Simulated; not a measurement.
# CsCl-type PaS

Level of theory: DFT, PBE with spin–orbit coupling, two-component spinors; plane waves to 420 eV with PAW datasets, 10×10×10 k-mesh, Gaussian smearing of 0.05 eV. The datasets are the program's generated set soft_2.

```
Pa S
1.0
     3.40178    0.00000    0.00000
     0.00000    3.40178    0.00000
     0.00000    0.00000    3.40178
Pa S
1 1
Cartesian
  0.0000 0.0000 0.0000
  1.7009 1.7009 1.7009
```

This is a trial structure: such lanthanide and actinide compounds mostly take the rock-salt structure.

Magnetic state: non-magnetic, site spin moments none.

The cell is relaxed to zero pressure at this level.

Path: Γ–X–M–Γ–R–X | R–M, with Γ = (0.000, 0.000, 0.000), X = (0.000, 0.500, 0.000), M = (0.500, 0.500, 0.000), R = (0.500, 0.500, 0.500) in reciprocal vectors of the calculation's cell.

Levels between -3 and 2 eV from the Fermi level at the path's named points:
```tsv
point	below E_F (eV)	above E_F (eV)
Γ	-2.92 -2.92 -2.92 -2.92 -2.72 -2.72 -2.72 -2.72	0.34 0.34 0.56 0.56 0.56 0.56 1.38 1.38
X	-1.23 -1.23 -0.80 -0.80	0.25 0.25 0.31 0.31 0.84 0.84 0.87 0.87 1.71 1.71 1.84 1.84
M	-1.79 -1.79	0.42 0.42 0.48 0.48 1.00 1.00 1.12 1.12 1.18 1.18 1.44 1.44 1.44 1.44 1.67 1.67 1.96 1.96
R		0.56 0.56 0.56 0.56 0.90 0.90 0.97 0.97 1.65 1.65 1.65 1.65 1.77 1.77
```

Task: By these bands, is it a metal or an insulator, and if it has a gap, where are the band edges on this path?

Result: A metal: bands cross the Fermi level.

The calculation's cell holds 19 valence electrons, an odd number. Without magnetic order each Kramers pair of bands takes two, so one stays part-filled and the crystal must be a metal. (Only strong correlation, outside this picture, could make a Mott insulator of it.)

The starting moments died out; a magnetic state reached from other starts isn't excluded.

Run time: the run behind this (2 atoms in its input, 3 SCF iterations) took 29 s (wall time) on 4 threads (processor not recorded). The program was a development build.
